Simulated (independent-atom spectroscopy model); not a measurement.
# X-ray reflectivity of Ta / ZrO₂ / Al₂O₃

Model calculation of the specular X-ray reflectivity by Parratt recursion with Névot-Croce roughness and Henke factors; no beam divergence or background; θ is the grazing angle of incidence, not 2θ. Photon energy 8047.8 eV; layers from the top.

```
layer  density (g/cm³)  thickness (nm)  roughness of its top (nm)
   Ta             15.7            2.31                       0.14
 ZrO₂             4.92            2.63                       0.77
Al₂O₃             3.95       substrate                       0.71
```

(θ (°), log₁₀ R): (0.100, -0.02), (0.150, -0.03), (0.200, -0.04), (0.250, -0.06), (0.300, -0.26), (0.350, -0.48), (0.400, -0.64), (0.450, -0.78), (0.500, -0.91), (0.550, -1.04), (0.600, -1.16), (0.650, -1.28), (0.700, -1.40), (0.750, -1.51), (0.800, -1.62), (0.850, -1.74), (0.900, -1.84), (0.950, -1.95), (1.000, -2.06), (1.050, -2.16), (1.100, -2.26), (1.150, -2.37), (1.200, -2.47), (1.250, -2.57), (1.300, -2.67), (1.350, -2.77), (1.400, -2.87), (1.450, -2.97), (1.500, -3.07), (1.550, -3.16), (1.600, -3.25), (1.650, -3.34), (1.700, -3.41), (1.750, -3.48), (1.800, -3.54), (1.850, -3.59), (1.900, -3.64), (1.950, -3.68), (2.000, -3.72), (2.050, -3.76), (2.100, -3.80), (2.150, -3.83), (2.200, -3.87), (2.250, -3.91), (2.300, -3.94), (2.350, -3.98), (2.400, -4.02), (2.450, -4.06), (2.500, -4.09), (2.550, -4.13), (2.600, -4.17), (2.650, -4.21), (2.700, -4.25), (2.750, -4.28), (2.800, -4.32), (2.850, -4.36), (2.900, -4.39), (2.950, -4.43), (3.000, -4.46), (3.050, -4.50)

The reflectivity stays below one half from 0.35° on. Away from its ends the grid shows no minima deeper than 0.02 in log₁₀ R, and log₁₀ R is -4.5 at 3.05°.
